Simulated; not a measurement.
## Is this MgBe₅ stable against decomposition?

All numbers below come from an electronic-structure code, DFT PBE, scalar-relativistic, plane waves, PAW. Settings: cutoff 420 eV, Γ-centred meshes spaced at most about 0.3 Å⁻¹, and about 0.25 Å⁻¹ or finer for metals (2π included), Gaussian smearing. No spin polarisation.

Formation energies are uncorrected and refer to the elements' standard structures at the same level.

Temperature and zero-point effects are left out.

The competitors are the elements and 2 reference phases of this chemical system (from databases or known types: MgBe, MgBe13), relaxed at the same level; other known phases may be missing.

The candidate was reached from: SmCu5 type (P6/mmm).

```
CELL_PARAMETERS angstrom
4.42815 0.00000 0.00000
-2.21407 3.83489 0.00000
0.00000 0.00000 3.56443
ATOMIC_POSITIONS crystal
Mg 0.00000 0.00000 0.00000
Be 0.33333 0.66667 0.00000
Be 0.66667 0.33333 0.00000
Be 0.50000 0.00000 0.50000
Be 0.50000 0.50000 0.50000
Be 0.00000 0.50000 0.50000
```

Q: Is it stable, and against what?

A: Not stable. Its formation energy is 0.067 eV/atom. The lowest competing mixture at this composition is this:

```tsv
phase	space group	source	share of atoms	ΔE_f (eV/atom)
Mg	-	element	0.1667	-0.0019
Be	-	element	0.8333	0.000
```

The lowest database cell of Mg (-0.0019) lies slightly below the reference, hence the non-zero entry.

The mixture lies at 0.000 eV/atom, and the candidate lies 67 meV/atom above it (68 meV/atom from unrounded values). The candidate matches no cell in the subsets of the Crystallography Open Database and the Materials Project at hand. It is metastable at best. Checks: no imaginary mode on a 2×2×2 q mesh. It has the CaCu5 type.
